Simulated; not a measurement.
hypothetical Cu (diamond)

```
CELL_PARAMETERS angstrom
      0.00000     2.67570     2.67570
      2.67570     0.00000     2.67570
      2.67570     2.67570     0.00000
ATOMIC_POSITIONS crystal
  Cu 0.25000 0.25000 0.25000
  Cu 0.00000 0.00000 0.00000
```

E(V) scan at fixed shape, V₀ the volume above. Symmetry pins the atoms to their sites.

Level of theory: PBE (plane waves to 420 eV, PAW, scalar-relativistic). k mesh 15×15×15 (Γ-centred), Fermi-Dirac smearing 0.05 eV. The energy includes the smearing's −TS. Stress and pressure are positive under compression. Cu is run without spin polarisation. Cu was placed on the diamond prototype; in this space group it isn't among the measured cells at hand, so it is a hypothetical phase, unless it forms under other conditions; the measured ambient cells at hand have space group No. 225. Cu was relaxed with its symmetry unable to fall. The zero of ΔE is the relaxed starting cell.

Problem. Give the computed ΔE (eV/atom) and P (GPa) at V/V₀ = 0.893, 0.920, 0.973, 1.080, 1.107, 1.160.

Solution. 
| V/V₀ | ΔE (eV/atom) | P (GPa) |
|---|---|---|
| 0.893 | 0.047 | 8.2 |
| 0.920 | 0.025 | 5.6 |
| 0.973 | 0.002 | 1.6 |
| 1.080 | 0.018 | -3.4 |
| 1.107 | 0.030 | -4.3 |
| 1.160 | 0.062 | -5.5 |

(A scan under strain: stresses follow from slopes of the energy per volume, elastic moduli from its curvatures.)
